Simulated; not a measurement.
IrW:
```
CELL_PARAMETERS angstrom
      2.77579     0.00000     0.00000
      0.00000     2.77579     0.00000
      0.00000     0.00000     3.93230
ATOMIC_POSITIONS crystal
  Ir 0.00000 0.00000 0.00000
  W  0.50000 0.50000 0.50000
```

Relaxed with PBE. Special points in fractions of this cell's reciprocal vectors: Γ (0.000, 0.000, 0.000); X (0.000, 0.500, 0.000); M (0.500, 0.500, 0.000); Z (0.000, 0.000, 0.500); R (0.000, 0.500, 0.500); A (0.500, 0.500, 0.500).

Problem. List the band energies nearest the Fermi level at these points for PBE in a plane-wave PAW code.

Solution. In eV from the Fermi level; about four levels below and three above (degenerate sets whole), none deeper than 8.9 eV; points with the same levels are listed once.

```tsv
k	below	above
Γ	-2.56 -2.56 -2.03 -0.22	0.62 2.44 4.09 4.09
X	-2.89 -2.44 -1.98 -1.08	0.56 2.13 2.97
M	-6.80 -6.70 -6.04 -6.04	1.60 1.88 2.47 2.47
Z	-2.61 -1.48 -1.48 -0.54	0.01 1.28 1.28
R	-2.83 -2.53 -1.62 -0.17	0.25 1.72 2.97
A	-4.05 -4.05 -2.86 -2.86 -1.61	1.19 1.60 5.99
```

The Fermi level is that of a 15×15×10 k-mesh with 0.1 eV Gaussian smearing. A denser mesh puts it higher, by enough to bring Z's level at 0.01 eV below it.

Space group P4/mmm (L1₀ or tetragonal B2). The start of the workflow was typed in or built on a structure type; neither database checked (COD, Materials Project) lists it. COD files the formula under space group No. 51. Its standing as an ambient phase is unchecked. Symmetry was held in the PBE relaxation; its stability against distortions is not shown here. The run is not spin-polarised. Scalar-relativistic: spin–orbit coupling is off unless named, which matters more the heavier the elements.

Potentials: the earlier of the program's two PAW sets.
